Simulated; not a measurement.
YCuO$_{2}$ in space group R-3m (No. 166; Y on 3b, Cu on 3a, O on 6c) at seven volumes, DFT-r²SCAN with PAW potentials, shape and atoms relaxed at each. One row is withheld.

```json
[
 {"V (Å³/atom)": "13.933", "P (GPa)": "14.13"},
 {"V (Å³/atom)": "14.393", "P (GPa)": "8.70"},
 {"V (Å³/atom)": "14.852", "P (GPa)": "4.02"},
 {"V (Å³/atom)": "15.311", "P (GPa)": "0.00"},
 {"V (Å³/atom)": "15.771", "P (GPa)": "-3.45"},
 {"V (Å³/atom)": "16.230", "P (GPa)": "?"},
 {"V (Å³/atom)": "16.689", "P (GPa)": "-8.96"}
]
```

Q: Fit the shown pressures and predict the withheld one.

A: P = (3/2)B₀(x^(7/2) − x^(5/2))[1 + (3/4)(B′ − 4)(x − 1)] with x = (V₀/V)^(2/3). Least squares on the six rows gives V₀ = 15.312 Å³/atom, B₀ = 124 GPa, B′ = 4.03. At V = 16.230, x = 0.9619 and P = -6.42 GPa. The run itself gave -6.42 GPa.

The workflow started from a Materials Project entry (that database holds measured and hypothetical structures alike); the Crystallography Open Database copy checked does not list it. Its standing as an ambient phase is unchecked. Symmetry was held in the r²SCAN relaxation; whether a distortion lowers the energy is not shown. No spin polarisation was allowed. No Hubbard U is applied.

Potentials: the later of the program's two PAW sets.
